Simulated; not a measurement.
Sc₂CO in space group R-3m (No. 166; Sc on 6c, C on 3b, O on 3a), the unnamed program at the PBE level (PAW), all energies at zero smearing, with the estimated change up to a 700 eV cutoff added, with one set of potentials and settings (totals compare only within such a set). Cell of 4 atoms (2 Sc, 1 C, 1 O): -5095.137 eV.

| element | reference phase | E (eV/atom) |
|---|---|---|
| Sc | P6_3/mmc, 2 atoms in the cell | -2135.8097 |
| C | P6_3/mmc, 4 atoms in the cell | -250.9479 |
| O | C2/m, 4 atoms in the cell, spin-polarised | -565.0000 |

Formation energy per atom, worked out: (-5095.137 − 2×(-2135.8097) − 1×(-250.9479) − 1×(-565.0000))/4 = -1.892 eV/atom (-183 kJ per mol of atoms), at 0 K, without zero-point energy or fitted corrections.

The workflow started from a Materials Project entry (that database holds measured and hypothetical structures alike); the Crystallography Open Database copy checked does not list it. Whether it is the stable phase at ambient conditions was not checked. The cell was relaxed with PBE under the symmetry of its start; of distortions, only those at the zone centre were tested. No spin polarisation was allowed. The references are the lowest solids computed at this level, not always the standard phases (solids in place of the gases).

Potentials: the later of the program's two PAW sets.
